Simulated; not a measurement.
A starting guess for TiSiB:

```
CELL_PARAMETERS angstrom
      1.53160    -6.67420     0.00000
      1.53160     6.67420     0.00000
      0.00000     0.00000     2.95880
ATOMIC_POSITIONS crystal
  Si 0.69871 0.30129 0.25000
  Si 0.30129 0.69871 0.75000
  B  0.46636 0.53364 0.75000
  B  0.53364 0.46636 0.25000
  Ti 0.08953 0.91047 0.75000
  Ti 0.91047 0.08953 0.25000
```

Question: What pressure and largest force component does plane-wave PAW PBEsol find here?

Answer: 20.4 GPa and 1.39 eV/Å.

Question: Cell and atoms are relaxed under the start's symmetry. What changes?

Answer: The volume grows by 8.6 % and the energy changes by -98 meV/atom; space group Cmcm. Structure at the end of this first relaxation, on a coarse k-mesh:
```
CELL_PARAMETERS angstrom
      1.64434    -6.58064     0.00000
      1.64434     6.58064     0.00000
      0.00000     0.00000     3.03641
ATOMIC_POSITIONS crystal
  Si 0.70151 0.29849 0.25000
  Si 0.29849 0.70151 0.75000
  B  0.46826 0.53174 0.75000
  B  0.53174 0.46826 0.25000
  Ti 0.09329 0.90671 0.75000
  Ti 0.90671 0.09329 0.25000
```

The start of the workflow was typed in or built on a structure type; neither database checked (COD, Materials Project) lists it. Its standing as an ambient phase is unchecked. Symmetry was held in the PBEsol relaxation; whether a distortion lowers the energy is not shown. No spin polarisation was allowed.

Potentials: the later of the program's two PAW sets.
